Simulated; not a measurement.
Al2Ru (MoSi2 or CaC2 type, I4/mmm) at seven volumes, LDA (plane waves, PAW), shape and atoms relaxed at each. One row is withheld.

| V (Å³/atom) | P (GPa) |
|---|---|
| 12.163 | 21.74 |
| 12.564 | 13.29 |
| 12.964 | 6.10 |
| 13.365 | 0.00 |
| 13.766 | -5.18 |
| 14.167 | -9.56 |
| 14.568 | ? |

Problem. Fit the shown pressures and predict the withheld one.

Solution. P = (3/2)B₀(x^(7/2) − x^(5/2))[1 + (3/4)(B′ − 4)(x − 1)] with x = (V₀/V)^(2/3). Least squares on the six rows gives V₀ = 13.366 Å³/atom, B₀ = 187 GPa, B′ = 4.44. At V = 14.568, x = 0.9442 and P = -13.31 GPa. The run itself gave -13.26 GPa.

The first step of the workflow began from a Materials Project structure, measured or hypothetical; the Crystallography Open Database copy checked does not list it. Its standing as an ambient phase is unchecked. The LDA relaxation kept the symmetry of its start; of distortions, only those at the zone centre were tested. The run is not spin-polarised.

Potentials: the later of the program's two PAW sets.
